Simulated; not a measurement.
An input (starting moments left out; the run started spin-polarised and ended ferromagnetic):

Input:
```yaml
crystal:
  lattice:
    - [3.6762616071, 0.0, 0.0]
    - [-1.8381308036, 3.1837359427, 0.0]
    - [0.0, 0.0, 11.92175163]
  atoms:
    - { symbol: Sm, position: [0.0, 0.0, 0.0] }
    - { symbol: Sm, position: [0.0, 0.0, 0.5] }
    - { symbol: Sm, position: [0.3333333333, 0.6666666667, 0.25] }
    - { symbol: Sm, position: [0.6666666667, 0.3333333333, 0.75] }
kpoints:
  mp_grid: { grid: [13, 13, 4] }
basis: { xc_grid: 2 }
hamiltonian:
  xc: pbesol
  pseudopotentials: { kind: paw }
magnetization: { spin_polarized: true }
scf:
  occupations: { method: gaussian, width: 0.1 }
relax:
  f_tol: 0.01
  max_steps: 60
  cell: { stress_tol: 0.008 }
output: { eigenvalues: true, populations: true }
```

How many symmetry operations and irreducible k-points will the run report?

24 operations, 63 of 676 k-points.

With a cutoff of 420 eV, how many plane waves at Γ?

2751.

It took about 8 core-minutes (a rough figure) on shared server cores.

Space group P6_3/mmc (dhcp (α-La type)). The first step of the workflow began from a Materials Project structure, measured or hypothetical; the Crystallography Open Database files this formula in space group No. 194, but the cells were not matched. It is not the phase usual at ambient conditions (space group No. 166). Symmetry was held in the PBEsol relaxation; its stability against distortions is not shown here. The last run of the workflow is ferromagnetic, chosen from 3 collinear starts compared on coarse meshes (ties went to the first, and starts can fall back to one state), not a proven ground state. Caveat: open 4f shells can settle in a state that is not the lowest. No Hubbard U is applied. Scalar-relativistic: spin–orbit coupling is off unless named, which matters more the heavier the elements.

Potentials: the later of the program's two PAW sets.

The program is a plane-wave DFT code.
